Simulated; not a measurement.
Input:

SnO:
```cif
data_O4Sn4
_chemical_formula_sum 'O4 Sn4'
_space_group_name_H-M_alt 'F-43m'
_space_group_IT_number 216
_space_group_name_Hall 'F -4 2 3'
_cell_length_a 5.47815
_cell_length_b 5.47815
_cell_length_c 5.47815
_cell_angle_alpha 90.000
_cell_angle_beta 90.000
_cell_angle_gamma 90.000
loop_
_atom_site_label
_atom_site_type_symbol
_atom_site_symmetry_multiplicity
_atom_site_Wyckoff_symbol
_atom_site_fract_x
_atom_site_fract_y
_atom_site_fract_z
_atom_site_occupancy
O1 O 4 d 0.75000 0.75000 0.75000 1
Sn1 Sn 4 a 0.00000 0.00000 0.00000 1
```
(The calculation used a cell of 2 atoms; values per cell refer to that cell.)

This is the PBE-relaxed structure.

Task: All from plane-wave PAW PBE, unless another level is named. Predict the electronic character.

Result: metallic (no gap).

Task: Give the formation energy from the elements (no fitted shifts).

Result: -0.79 eV/atom.

Task: And the density of states at the Fermi level?

Result: 0.20 states/eV per atom (mean over ±0.08 eV).

The start of the workflow was typed in or built on a structure type; neither database checked (COD, Materials Project) lists it. It is not the phase usual at ambient conditions (space group No. 129). The cell was relaxed with PBE under the symmetry of its start; whether a distortion lowers the energy is not shown. The volume moved by 23 % from the start of the relaxation. The references are the lowest solids computed at this level, not always the standard phases (solids in place of the gases). Scalar-relativistic: spin–orbit coupling is off unless named, which matters more the heavier the elements.

Potentials: the earlier of the program's two PAW sets.
